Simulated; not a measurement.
Mg₂Ge (anti-fluorite)

```xyz
3
Lattice="0.0000 3.2106 3.2106 3.2106 0.0000 3.2106 3.2106 3.2106 0.0000" Properties=species:S:1:pos:R:3 pbc="T T T"
Ge     0.0000     0.0000     0.0000
Mg     1.6053     1.6053     1.6053
Mg     4.8159     4.8159     4.8159
```

The atoms are displaced by Q × the pattern below (from a DFPT mode at Γ, largest move 1; Q in Å), at fixed cell. It is one choice among 3 degenerate patterns.

```
atom      x      y       z
----  -----  -----  ------
Ge1   0.000  0.000  -0.669
Mg2   0.000  0.000   1.000
Mg3   0.000  0.000   1.000
```

The numbers are results of PBE (plane waves to 420 eV, PAW, scalar-relativistic), not measurements. k mesh 9×9×9 (Γ-centred), Fermi-Dirac smearing 0.05 eV. E stands for the smeared free energy. Compression counts positive. Mg2Ge was relaxed with its symmetry unable to fall. ΔE is measured from the undisplaced structure.

### Question
What ΔE (meV/cell) and P (GPa) does the calculation give at Q (Å) = -0.083, -0.017, 0.033, 0.067, 0.100?

### Answer
```json
[
 {"Q (Å)": "-0.083", "ΔE (meV/cell)": "44.7", "P (GPa)": "0.33"},
 {"Q (Å)": "-0.017", "ΔE (meV/cell)": "1.8", "P (GPa)": "0.01"},
 {"Q (Å)": "0.033", "ΔE (meV/cell)": "7.2", "P (GPa)": "0.05"},
 {"Q (Å)": "0.067", "ΔE (meV/cell)": "28.6", "P (GPa)": "0.21"},
 {"Q (Å)": "0.100", "ΔE (meV/cell)": "64.3", "P (GPa)": "0.47"}
]
```

(A displaced cell: forces are minus the slopes of the energy, force constants its curvatures, and phonons follow from these.)
